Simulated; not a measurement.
Input:

Input:
```yaml
crystal:
  lattice:
    - [4.4910432241, 0.0, 0.0]
    - [0.0, 4.4910432241, 0.0]
    - [0.0, 0.0, 4.4910432241]
  atoms:
    - { symbol: Sc, position: [0.0, 0.0, 0.0] }
    - { symbol: In, position: [0.0, 0.5, 0.5] }
    - { symbol: In, position: [0.5, 0.0, 0.5] }
    - { symbol: In, position: [0.5, 0.5, 0.0] }
kpoints:
  mp_grid: { grid: [9, 9, 9] }
hamiltonian:
  xc: r2scan
  pseudopotentials: { kind: paw }
scf:
  occupations: { method: gaussian, width: 0.1 }
relax:
  f_tol: 0.01
  max_steps: 60
  cell: { stress_tol: 0.008 }
output: { eigenvalues: true }
```

Output (shortened):

```
Pseudopotential: Sc, paw, valence charge 11
Pseudopotential: In, paw, valence charge 13
Functional definition: r2SCAN
Crystal: 4 atoms, lattice volume = 90.582 Å³
Basis set: ecut = 500 eV, 2325 PW (Γ), exchange–correlation on 144×144×144 points (64 copies of the dense FFT grid, shifted against one another)
Bands: 30, of which v1, the nominal top of the filled ones, is band 25 counted from 1 (24 counted from 0)
Symmetry: 48 space group operations
Space group: Pm-3m (ITA 221), of the structure as read, at distance tolerance 4.5e-5 Å
k-points: 35 of 729
SCF iter   1: F=—  HF=-18977.639162 eV  |F-HF|=—  |Δ(HF+E_count)|=         —  Δρ=1.11e-2  dr2=1.33e-1  dr2_τ=1.62e-2  ethr=1.77e-3  ⟨swp⟩=6.1  Hψ=4279  notcnv=0
preconditioner: auto → Kerker (q_TF=auto, 2.471 Å⁻¹)
SCF iter   2: F=—  HF=-18977.665809 eV  |F-HF|=—  |Δ(HF+E_count)|=   2.66e-2  Δρ=3.92e-3  dr2=1.42e-2  dr2_τ=1.03e-3  ethr=2.65e-4  ⟨swp⟩=2.4  Hψ=2313  notcnv=0  defer=22
SCF iter   3: F=—  HF=-18977.664731 eV  |F-HF|=—  |Δ(HF+E_count)|=   1.08e-3  Δρ=1.47e-3  dr2=2.77e-3  dr2_τ=8.21e-5  ethr=2.85e-5  ⟨swp⟩=3.0  Hψ=1889  notcnv=0  defer=22
SCF iter   4: F=—  HF=-18977.665120 eV  |F-HF|=—  |Δ(HF+E_count)|=   3.89e-4  Δρ=4.46e-4  dr2=4.10e-4  dr2_τ=2.55e-6  ethr=5.53e-6  ⟨swp⟩=2.0  Hψ=1207  notcnv=0  defer=22
SCF iter   5: F=—  HF=-18977.665179 eV  |F-HF|=—  |Δ(HF+E_count)|=   5.89e-5  Δρ=1.40e-4  dr2=3.92e-5  dr2_τ=1.44e-6  ethr=8.21e-7  ⟨swp⟩=2.3  Hψ=1381  notcnv=0  defer=22
SCF iter   6: F=—  HF=-18977.665186 eV  |F-HF|=—  |Δ(HF+E_count)|=   7.70e-6  Δρ=3.81e-5  dr2=2.12e-6  dr2_τ=4.79e-8  ethr=7.83e-8  ⟨swp⟩=2.0  Hψ=1233  notcnv=0  defer=22
SCF iter   7: F=—  HF=-18977.665188 eV  |F-HF|=—  |Δ(HF+E_count)|=   1.67e-6  Δρ=1.26e-5  dr2=2.42e-7  dr2_τ=3.27e-9  ethr=4.24e-9  ⟨swp⟩=2.5  Hψ=1702  notcnv=0  defer=22
SCF iter   8: F=-18977.665188 eV  HF=-18977.665188 eV  |F-HF|=9.53e-10  |Δ(HF+E_count)|=   1.09e-7  Δρ=2.77e-6  dr2=5.27e-9  dr2_τ=1.73e-10  ethr=2.00e-10  ⟨swp⟩=7.9  Hψ=4107  notcnv=0
SCF 1 converged in 8 iterations: F = -18977.665188 eV  dr2 = 5.27e-9
relax step   1: F+E_penalty+E_count = -18977.66518804 eV  Δ(F+E_penalty+E_count) = +0.000e0 eV  max|allowed force component| = 0.0 eV/Å  Δτ_max = 0.0000 Å  P = +0.147 GPa  Ω = 90.582 Å³  (8 SCF iters, dr2 threshold 1.00e-7 eV, accepted)
Crystal: 4 atoms, lattice volume = 90.903 Å³
iter 1 solved again at ethr=3.10e-7 eV; its pass at ethr=3.10e-3 eV (dr2=1.55e-4 eV) is discarded
SCF iter   1: F=—  HF=-18977.664537 eV  |F-HF|=—  |Δ(HF+E_count)|=         —  Δρ=2.34e-4  dr2=1.53e-4  dr2_τ=2.70e-4  ethr=3.10e-7  ⟨swp⟩=2.0  Hψ=5250  notcnv=0
preconditioner: auto → Kerker (q_TF=auto, 2.470 Å⁻¹)
SCF iter   2: F=—  HF=-18977.665197 eV  |F-HF|=—  |Δ(HF+E_count)|=   6.59e-4  Δρ=1.46e-4  dr2=6.18e-5  dr2_τ=3.21e-7  ethr=3.06e-7  ⟨swp⟩=2.5  Hψ=1853  notcnv=0
SCF iter   3: F=—  HF=-18977.665187 eV  |F-HF|=—  |Δ(HF+E_count)|=   9.44e-6  Δρ=8.63e-5  dr2=8.00e-6  dr2_τ=6.10e-7  ethr=1.24e-7  ⟨swp⟩=2.0  Hψ=1244  notcnv=0
SCF iter   4: F=—  HF=-18977.665182 eV  |F-HF|=—  |Δ(HF+E_count)|=   4.76e-6  Δρ=3.37e-5  dr2=2.96e-6  dr2_τ=7.75e-8  ethr=1.60e-8  ⟨swp⟩=2.0  Hψ=1932  notcnv=0
SCF iter   5: F=—  HF=-18977.665182 eV  |F-HF|=—  |Δ(HF+E_count)|=   2.42e-7  Δρ=2.01e-5  dr2=1.14e-6  dr2_τ=2.99e-9  ethr=5.92e-9  ⟨swp⟩=1.3  Hψ=1062  notcnv=0
SCF iter   6: F=—  HF=-18977.665182 eV  |F-HF|=—  |Δ(HF+E_count)|=   1.14e-7  Δρ=6.35e-6  dr2=9.76e-8  dr2_τ=2.93e-10  ethr=2.28e-9  ⟨swp⟩=2.0  Hψ=1163  notcnv=0
SCF iter   7: F=-18977.665182 eV  HF=-18977.665182 eV  |F-HF|=1.56e-9  |Δ(HF+E_count)|=   6.48e-9  Δρ=1.05e-6  dr2=3.11e-9  dr2_τ=1.55e-11  ethr=1.07e-10  ⟨swp⟩=4.2  Hψ=3161  notcnv=0
SCF 2 converged in 7 iterations: F = -18977.665182 eV  dr2 = 3.11e-9
relax step   2: F+E_penalty+E_count = -18977.66518200 eV  Δ(F+E_penalty+E_count) = +6.031e-6 eV  max|allowed force component| = 0.0 eV/Å  Δτ_max = 0.0000 Å  P = -0.082 GPa  Ω = 90.903 Å³  energy of the carried Pulay correction = -7.004e-5 eV  (7 SCF iters, …
Crystal: 4 atoms, lattice volume = 90.788 Å³
iter 1 solved again at ethr=3.86e-8 eV; its pass at ethr=3.10e-3 eV (dr2=1.93e-5 eV) is discarded
SCF iter   1: F=—  HF=-18977.665154 eV  |F-HF|=—  |Δ(HF+E_count)|=         —  Δρ=8.37e-5  dr2=1.95e-5  dr2_τ=3.47e-5  ethr=3.86e-8  ⟨swp⟩=2.0  Hψ=5245  notcnv=0
preconditioner: auto → Kerker (q_TF=auto, 2.470 Å⁻¹)
SCF iter   2: F=—  HF=-18977.665243 eV  |F-HF|=—  |Δ(HF+E_count)|=   8.91e-5  Δρ=5.18e-5  dr2=7.75e-6  dr2_τ=4.21e-8  ethr=3.86e-8  ⟨swp⟩=2.4  Hψ=1848  notcnv=0
SCF iter   3: F=—  HF=-18977.665237 eV  |F-HF|=—  |Δ(HF+E_count)|=   6.05e-6  Δρ=2.99e-5  dr2=9.43e-7  dr2_τ=7.41e-8  ethr=1.55e-8  ⟨swp⟩=2.0  Hψ=1240  notcnv=0
SCF iter   4: F=—  HF=-18977.665237 eV  |F-HF|=—  |Δ(HF+E_count)|=   1.11e-8  Δρ=1.20e-5  dr2=3.75e-7  dr2_τ=9.61e-9  ethr=1.89e-9  ⟨swp⟩=2.0  Hψ=1932  notcnv=0
SCF iter   5: F=—  HF=-18977.665237 eV  |F-HF|=—  |Δ(HF+E_count)|=   3.05e-8  Δρ=7.13e-6  dr2=1.43e-7  dr2_τ=3.66e-10  ethr=7.49e-10  ⟨swp⟩=1.3  Hψ=1062  notcnv=0
SCF iter   6: F=-18977.665237 eV  HF=-18977.665237 eV  |F-HF|=7.53e-9  |Δ(HF+E_count)|=   1.42e-8  Δρ=2.26e-6  dr2=1.23e-8  dr2_τ=3.78e-11  ethr=3.37e-11  ⟨swp⟩=3.6  Hψ=3905  notcnv=0
SCF 3 converged in 6 iterations: F = -18977.665237 eV  dr2 = 1.23e-8
relax step   3: F+E_penalty+E_count = -18977.66523691 eV  Δ(F+E_penalty+E_count) = -5.490e-5 eV  max|allowed force component| = 0.0 eV/Å  Δτ_max = 0.0000 Å  P =  0.000 GPa  Ω = 90.788 Å³  energy of the carried Pulay correction = -4.487e-5 eV  (6 SCF iters, …
Crystal: 4 atoms, lattice volume = 90.788 Å³
iter 1 solved again at ethr=1.68e-8 eV; its pass at ethr=3.10e-3 eV (dr2=8.38e-6 eV) is discarded
SCF iter   1: F=—  HF=-18977.665274 eV  |F-HF|=—  |Δ(HF+E_count)|=         —  Δρ=3.57e-6  dr2=1.27e-8  dr2_τ=8.14e-9  ethr=1.68e-8  ⟨swp⟩=3.9  Hψ=7454  notcnv=0
preconditioner: auto → Kerker (q_TF=auto, 2.470 Å⁻¹)
SCF iter   2: F=—  HF=-18977.665274 eV  |F-HF|=—  |Δ(HF+E_count)|=   2.90e-7  Δρ=1.97e-6  dr2=4.18e-9  dr2_τ=3.04e-10  ethr=2.55e-11  ⟨swp⟩=2.0  Hψ=1888  notcnv=0
SCF iter   3: F=—  HF=-18977.665274 eV  |F-HF|=—  |Δ(HF+E_count)|=  8.19e-10  Δρ=6.01e-7  dr2=1.03e-9  dr2_τ=2.91e-11  ethr=8.37e-12  ⟨swp⟩=2.1  Hψ=1253  notcnv=0
SCF iter   4: F=—  HF=-18977.665274 eV  |F-HF|=—  |Δ(HF+E_count)|=  7.28e-11  Δρ=2.59e-7  dr2=6.07e-11  dr2_τ=5.50e-12  ethr=2.06e-12  ⟨swp⟩=2.0  Hψ=1259  notcnv=0
SCF iter   5: F=—  HF=-18977.665274 eV  |F-HF|=—  |Δ(HF+E_count)|=  1.46e-11  Δρ=5.18e-8  dr2=3.24e-12  dr2_τ=2.05e-13  ethr=1.00e-12  ⟨swp⟩=1.1  Hψ=1056  notcnv=0
SCF iter   6: F=-18977.665274 eV  HF=-18977.665274 eV  |F-HF|=7.28e-12  |Δ(HF+E_count)|=  7.28e-12  Δρ=1.98e-8  dr2=6.42e-13  dr2_τ=3.31e-14  ethr=1.00e-12  ⟨swp⟩=5.2  Hψ=4057  notcnv=0
SCF 4 converged in 6 iterations: F = -18977.665274 eV  dr2 = 6.42e-13
relax step   4: F+E_penalty+E_count = -18977.66527394 eV  Δ(F+E_penalty+E_count) = -3.703e-5 eV  max|allowed force component| = 0.0 eV/Å  Δτ_max = 0.0000 Å  P = +0.000 GPa  Ω = 90.788 Å³  stress off target by 1.52e-4 GPa  SCF on the basis re-selected at this …
basis re-selected at this cell: Δ(F+E_penalty+E_count) = -3.703e-5 eV, ΔP = +0.001 GPa vs the last step
the relaxation is at rest under the 48 symmetry operations that the run kept from its start: a minimum is not shown …
SCF converged after 6 iterations
Stability not checked: this state was not tested for a lower state beside it, because too few of the mixer's solves of this state at the end of the SCF gave a …
Free energy (F): -18977.665274 eV
Harris-Foulkes:  -18977.665274 eV  (|F-HF|=7.28e-12)
Internal energy: -18977.659539 eV  (E = F + TS)
E sigma→0 (E₀):  -18977.662407 eV
Entropy (-TS):   -0.005735 eV (-1.434 meV/atom)
Fermi energy:    11.980192 eV
--- Per-component energies (eV) ---
  E_band       = -190.227803
  E_kinetic    = 991.288799
  E_local      = -3791.176705  (includes V_loc(G=0)·N_el)
  E_nonlocal   = 1182.304967
  E_hartree    = 1458.282195
  E_xc         = -706.080073
  E_vxc        = -466.966445  (∫ρ·V_xc dr)
  E_paw        = -13513.678896  (= ΣΔE_a)
  E_vpaw       = -1054.642670  (= ΣTr[D̂ρ^β])
  E_aug_tail   = 0.000028  (compensation charges beyond the density's cutoff)
  E_vtau       = 32.399821  (kinetic-family band-sum trace: ∫τ·v_τ [+ j·A + Jᵃ·Aᵃ] dr)
  E_ewald      = -4601.258001
  E_core_change = 2.658146  (= ΣΔE_core)
  E_smearing   = -0.005735  (= −TS)
  E_closure    =  0.000000  (closes the sum)
  Σ components = -18977.665274   (vs F -18977.665274, Δ=0.00e0)
  [band-id]    e_kinetic+e_local+e_nonlocal+2·e_hartree+e_vxc+e_vpaw+e_augmentation_tail+e_vtau = -190.227814   (vs E_band -190.227803, Δ=-1.02e-5)
--- Forces (eV/Å), atoms counted from 1 ---
  atom   1  Sc     0.00000000     0.00000000     0.00000000
  atom   2  In     0.00000000     0.00000000     0.00000000
  atom   3  In     0.00000000     0.00000000     0.00000000
  atom   4  In     0.00000000     0.00000000     0.00000000
  max |Σ_I F_I| component: 0.0 eV/Å
--- Stress (GPa, compression-positive) ---
        0.000152       0.000000       0.000000
        0.000000       0.000152       0.000000
        0.000000       0.000000       0.000152
  P = ⅓ Tr σ = 0.0002 GPa (0.002 kbar)
--- Band table (eV; the first three rows and the last of 35) ---
  k-point 0: bands = ["-40.2142", "-17.8723", "-17.8723", "-17.8723", "-3.6994", "-3.6862", "-3.6862", "-3.6862", "-3.4456", "-3.4456", "-3.2290", "-3.2290", "-3.2290", "-3.1357", "-3.1357", "-2.9344", "-2.9116", "-2.9116", "-2.9116", "1.6229", "9.3456", …
  k-point 1: bands = ["-40.2142", "-17.8735", "-17.8724", "-17.8724", "-3.6834", "-3.6817", "-3.6667", "-3.6667", "-3.4411", "-3.4306", "-3.2336", "-3.2287", "-3.2287", "-3.1479", "-3.1353", "-2.9459", "-2.9372", "-2.9372", "-2.9116", "1.7270", "8.1649", …
  k-point 2: bands = ["-40.2141", "-17.8766", "-17.8724", "-17.8724", "-3.6698", "-3.6390", "-3.6098", "-3.6098", "-3.4292", "-3.3888", "-3.2455", "-3.2289", "-3.2289", "-3.1835", "-3.1348", "-3.0085", "-3.0085", "-2.9783", "-2.9116", "2.0379", "6.7842", …
  k-point 34: bands = ["-40.2135", "-17.8792", "-17.8790", "-17.8790", "-3.5492", "-3.5333", "-3.5333", "-3.5214", "-3.4294", "-3.4294", "-3.4149", "-3.2349", "-3.2184", "-3.2184", "-3.1605", "-3.1605", "-2.9637", "-2.9637", "-2.9466", "6.2157", "6.8832", …
--- Relaxed structure (3 steps of the walk, 3 accepted, 1 SCFs on fresh bases) ---
  F+E_penalty+E_count = -18977.66527394 eV   max|allowed force component| = 0.0 eV/Å   (the final SCF, on the basis selected at the relaxed cell)
  cell:  # Å, volume = 90.7876 Å³
    - [4.494438986803154, 0.0, 0.0]
    - [0.0, 4.494438986803154, 0.0]
    - [0.0, 0.0, 4.494438986803154]
  atoms:
    - { symbol: Sc, position: [0.0, 0.0, 0.0] }
    - { symbol: In, position: [0.0, 0.5000000000000001, 0.5000000000000001] }
    - { symbol: In, position: [0.5000000000000001, 0.0, 0.5000000000000001] }
    - { symbol: In, position: [0.5000000000000001, 0.5000000000000001, 0.0] }
```

Cost: roughly 50 core-seconds on shared cores.

The first step of the workflow began from a Materials Project structure, measured or hypothetical; the Crystallography Open Database files this formula in space group No. 221, but the cells were not matched. Whether it is the stable phase at ambient conditions was not checked. The r²SCAN relaxation kept the symmetry of its start; whether a distortion lowers the energy is not shown. The run is not spin-polarised. Spin–orbit coupling is left out wherever it is not named.

Potentials: the later of the program's two PAW sets.

The program is a plane-wave DFT code.
